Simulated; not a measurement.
### Question
CeB₆ in space group Pm-3m (No. 221; Ce on 1b, B on 6e) is relaxed with plane-wave PAW PBE. What lattice parameters of the conventional cell result?

### Answer
a = 4.118 Å.

These are the values of the symmetrised cell.

### Question
Give the free coordinates with the occupied sites.

### Answer
In one choice of origin and axes:

```
atom  site  symmetry       x       y       z
----  ----  --------  ------  ------  ------
Ce      1b      m-3m  0.5000  0.5000  0.5000
B       6e      4m.m  0.0000  0.0000  0.3013
```

### Question
Is it a metal or does it have a gap at this level?

### Answer
No gap at this level.

The first step of the workflow began from a Materials Project structure, measured or hypothetical; the Crystallography Open Database files this formula in space group No. 221, but the cells were not matched. Its standing as an ambient phase is unchecked. Symmetry was held in the PBE relaxation; its stability against distortions is not shown here. The final state is ferromagnetic, chosen from 4 collinear starts compared on coarse meshes (ties went to the first, and starts can fall back to one state), not a proven ground state. Caveat: open 4f shells can settle in a state that is not the lowest. No Hubbard U is applied. Spin–orbit coupling is left out wherever it is not named.

Potentials: the later of the program's two PAW sets.
